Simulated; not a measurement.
# Property card for two-dimensional In

In:
```yaml
crystal:
  lattice:
    - [3.10436, 0.00000, 0.00000]
    - [-1.55218, 2.68845, 0.00000]
    - [0.00000, 0.00000, 26.00000]
  atoms:
    - { symbol: In, position: [0.00000, 0.00000, 0.50000] }
```
The layer is periodic in x and y and isolated along z.

Method: the unnamed program at the r²SCAN+D4 level (PAW). Lattice and atoms are relaxed at this level; other levels are named.

Structure:

```
Item                                        Result
-------------------------------------  -----------
In-plane lattice                       a = 3.104 Å
Distance between the outermost nuclei       0.00 Å
```

Electronic structure:

```
Property                        Result
----------------------------  --------
Electronic character          metallic
Work function                  4.07 eV
Gap with spin–orbit coupling      none
```

Space group P6/mmm (flat triangular-type). The layer was typed in or built on a layer type; whether it exists free-standing was not checked. It is flat by the symmetry kept. Symmetry was held in the r²SCAN+D4 relaxation; whether a distortion lowers the energy is not shown. The pairwise dispersion correction was not fitted to metals. Scalar-relativistic: spin–orbit coupling is off unless named, which matters more the heavier the elements.

Potentials: the later of the program's two PAW sets.
